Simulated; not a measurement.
A geometry of ScF3 away from equilibrium: step 19 of the relaxation of a randomly generated symmetric cell of ScF3 (space group No. 75). Method: PBEsol (plane waves to 420 eV, PAW, scalar-relativistic). Γ-centred k-mesh 6×6×3 on the run's cell (coarser than for final values), Fermi–Dirac smearing 0.05 eV.

```xyz
8
Lattice="5.0326 0.0000 0.0000 0.0000 5.0326 0.0000 0.0000 0.0000 4.7316" Properties=species:S:1:pos:R:3:forces:R:3 pbc="T T T" free_energy=-9037.870 pressure_GPa=11.9
F      1.2581     3.7744     2.5701    0.0005    0.0007    0.0296
F      3.7745     1.2582     2.5701   -0.0005   -0.0007    0.0296
F      1.2582     1.2581     2.5701   -0.0007    0.0005    0.0296
F      3.7744     3.7745     2.5701    0.0007   -0.0005    0.0296
F      0.0000     2.5163     4.7398    0.0000    0.0000   -0.0180
F      2.5163     0.0000     4.7398    0.0000    0.0000   -0.0180
Sc     0.0000     2.5163     1.8595    0.0000    0.0000   -0.0412
Sc     2.5163     0.0000     1.8595    0.0000    0.0000   -0.0412
```

Positions in Å, forces in eV/Å, free energy of the cell in eV (comparable only within this code, potentials and settings). Largest force: 0.04 eV/Å, on Sc7, Sc8 (atoms numbered as listed); the geometry lies 0.31 eV/atom above the end of its relaxation.

No spin polarisation in the result.

The run could not lose the symmetry of its start.
